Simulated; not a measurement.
A run. Input:

Input:
```yaml
crystal:
  lattice:
    - [-1.5984331888, 1.5984331888, 2.0836677444]
    - [1.5984331888, -1.5984331888, 2.0836677444]
    - [1.5984331888, 1.5984331888, -2.0836677444]
  atoms:
    - { symbol: H, position: [0.75, 0.25, 0.5] }
    - { symbol: H, position: [0.25, 0.75, 0.5] }
    - { symbol: Ti, position: [0.0, 0.0, 0.0] }
kpoints:
  mp_grid: { grid: [18, 18, 18] }
  band_path:
    path:
      - [[0.0, 0.0, 0.0], [0.0, 0.0, 0.5], [0.25, 0.25, 0.25], [0.0, 0.5, 0.0], [0.0, 0.0, 0.0], [0.5, 0.5, -0.5], [0.3971201123, 0.6028798877, -0.3971201123]]  # Γ-X-P-N-Γ-M-S
      - [[-0.3971201123, 0.3971201123, 0.3971201123], [0.0, 0.0, 0.0]]  # S_0-Γ
      - [[0.0, 0.0, 0.5], [-0.2942402246, 0.2942402246, 0.5]]  # X-R
      - [[0.5, 0.5, -0.2942402246], [0.5, 0.5, -0.5]]  # G-M
    npoints: 12
hamiltonian:
  xc: r2scan
  pseudopotentials: { kind: paw }
scf:
  n_extra_bands: 8
  convergence: { dr2_threshold: 0.0000000001 }
  occupations: { method: gaussian, width: 0.05 }
checkpoint: { write: metal.run }
output:
  forces: true
  stress: true
  eigenvalues: true
  cutoff_correction: 700 eV
  dos:
    e_range: [-15.0, 12.0]
    de: 0.05
    nscf_kmesh: { grid: [27, 27, 27] }
    projected: { site_lists: { cell: [H, Ti] } }
```

Output (shortened):

```
Pseudopotential: H, paw, valence charge 1
Pseudopotential: Ti, paw, valence charge 12
Functional definition: r2SCAN
Crystal: 3 atoms, lattice volume = 21.295 Å³
Basis set: ecut = 500 eV, 535 PW (Γ), exchange–correlation on 96×96×96 points (64 copies of the dense FFT grid, shifted against one another)
Bands: 15, of which v1, the nominal top of the filled ones, is band 7 counted from 1 (6 counted from 0)
Symmetry: 16 space group operations
Space group: I4/mmm (ITA 139), of the structure as read, at distance tolerance 2.8e-5 Å
k-points: 480 of 5832
SCF iter   1: F=—  HF=-2537.881330 eV  |F-HF|=—  |Δ(HF+E_count)|=         —  Δρ=1.45e-2  dr2=3.34e-2  dr2_τ=2.20e-2  ethr=1.77e-3  ⟨swp⟩=4.8  Hψ=33831  notcnv=0  defer=1
preconditioner: auto → none
SCF iter   2: F=—  HF=-2537.909738 eV  |F-HF|=—  |Δ(HF+E_count)|=   2.84e-2  Δρ=6.15e-3  dr2=4.09e-3  dr2_τ=3.72e-4  ethr=2.39e-4  ⟨swp⟩=2.0  Hψ=15503  notcnv=0  defer=872
SCF iter   3: F=—  HF=-2537.911079 eV  |F-HF|=—  |Δ(HF+E_count)|=   1.34e-3  Δρ=2.11e-3  dr2=2.87e-4  dr2_τ=5.00e-5  ethr=2.92e-5  ⟨swp⟩=2.8  Hψ=11182  notcnv=0  defer=872
SCF iter   4: F=—  HF=-2537.911504 eV  |F-HF|=—  |Δ(HF+E_count)|=   4.25e-4  Δρ=5.93e-4  dr2=2.88e-5  dr2_τ=1.24e-6  ethr=2.05e-6  ⟨swp⟩=2.2  Hψ=8477  notcnv=0  defer=872
SCF iter   5: F=—  HF=-2537.911534 eV  |F-HF|=—  |Δ(HF+E_count)|=   2.98e-5  Δρ=4.81e-5  dr2=2.09e-7  dr2_τ=2.23e-8  ethr=2.06e-7  ⟨swp⟩=2.7  Hψ=9123  notcnv=0  defer=872
SCF iter   6: F=—  HF=-2537.911533 eV  |F-HF|=—  |Δ(HF+E_count)|=   6.18e-7  Δρ=1.14e-5  dr2=1.74e-8  dr2_τ=1.51e-9  ethr=1.49e-9  ⟨swp⟩=2.3  Hψ=8676  notcnv=0  defer=872
SCF iter   7: F=—  HF=-2537.911533 eV  |F-HF|=—  |Δ(HF+E_count)|=   1.12e-8  Δρ=1.69e-6  dr2=2.74e-10  dr2_τ=1.37e-11  ethr=1.24e-10  ⟨swp⟩=2.6  Hψ=8999  notcnv=0  defer=872
SCF iter   8: F=-2537.911533 eV  HF=-2537.911533 eV  |F-HF|=4.55e-13  |Δ(HF+E_count)|=  2.66e-10  Δρ=2.83e-7  dr2=1.20e-11  dr2_τ=2.19e-13  ethr=1.00e-12  ⟨swp⟩=8.0  Hψ=25632  notcnv=0
SCF 1 converged in 8 iterations: F = -2537.911533 eV  dr2 = 1.20e-11
NSCF: frozen V_eff on 112 k-points
NSCF: frozen V_eff on 1470 k-points
SCF converged after 8 iterations
Free energy (F): -2537.911533 eV
Harris-Foulkes:  -2537.911533 eV  (|F-HF|=4.55e-13)
Internal energy: -2537.910428 eV  (E = F + TS)
E sigma→0 (E₀):  -2537.910981 eV
Entropy (-TS):   -0.001105 eV (-0.368 meV/atom)
Estimated correction to a cutoff of 700 eV: -0.003242 eV
Fermi energy:    12.374894 eV
--- Per-component energies (eV) ---
  E_band       = -184.583089
  E_kinetic    = 303.573759
  E_local      = -869.968459  (includes V_loc(G=0)·N_el)
  E_nonlocal   = 9.974620
  E_hartree    = 352.131844
  E_xc         = -113.171949
  E_vxc        = -161.181249  (∫ρ·V_xc dr)
  E_paw        = -1057.941611  (= ΣΔE_a)
  E_vpaw       = -181.662480  (= ΣTr[D̂ρ^β])
  E_aug_tail   = -0.000773  (compensation charges beyond the density's cutoff)
  E_vtau       = 10.417851  (kinetic-family band-sum trace: ∫τ·v_τ [+ j·A + Jᵃ·Aᵃ] dr)
  E_ewald      = -1162.254403
  E_core_change = -0.253457  (= ΣΔE_core)
  E_smearing   = -0.001105  (= −TS)
  E_closure    = 0.000000  (closes the sum)
  Σ components = -2537.911533   (vs F -2537.911533, Δ=0.00e0)
  [band-id]    e_kinetic+e_local+e_nonlocal+2·e_hartree+e_vxc+e_vpaw+e_augmentation_tail+e_vtau = -184.583043   (vs E_band -184.583089, Δ=4.66e-5)
--- Forces (eV/Å), atoms counted from 1 ---
  atom   1  H      0.00000000     0.00000000     0.00000000
  atom   2  H      0.00000000     0.00000000     0.00000000
  atom   3  Ti     0.00000000     0.00000000     0.00000000
  max |Σ_I F_I| component: 6.51e-19 eV/Å
--- Stress (GPa, compression-positive) ---
       -0.000047       0.000000       0.000000
        0.000000      -0.000047       0.000000
        0.000000       0.000000       0.001487
  P = ⅓ Tr σ = 0.0005 GPa (0.005 kbar)
--- Band table (eV; the first three rows and the last of 480) ---
  k-point 0: bands = ["-47.3500", "-22.3575", "-22.3575", "-22.3440", "1.0082", "11.9587", "11.9587", "12.5007", "12.6447", "13.5714", "14.2419", "27.2676", "28.6566", "28.6566", "30.5569"]
  k-point 1: bands = ["-47.3476", "-22.3712", "-22.3603", "-22.3487", "1.1109", "11.0569", "12.0201", "12.5412", "13.5174", "13.6159", "14.2216", "26.2392", "28.3701", "29.8287", "29.8986"]
  k-point 2: bands = ["-47.3407", "-22.4103", "-22.3686", "-22.3622", "1.4144", "9.9794", "12.2030", "12.6631", "13.3064", "14.2102", "14.8923", "24.9404", "27.5141", "28.6804", "31.3413"]
  k-point 479: bands = ["-47.2534", "-22.7619", "-22.5357", "-22.5357", "5.4413", "7.3762", "9.2442", "14.8037", "14.9291", "14.9291", "19.6342", "19.6342", "20.6021", "20.7864", "27.5809"]
```

Cost: very roughly 60 core-seconds on shared cores.

The workflow started from an entry of the Crystallography Open Database (COD), which files this formula under 2 space groups. Its standing as an ambient phase is unchecked. The r²SCAN relaxation kept the symmetry of its start; whether a distortion lowers the energy is not shown. The run is not spin-polarised.

Potentials: the later of the program's two PAW sets.

The program is a plane-wave DFT code.
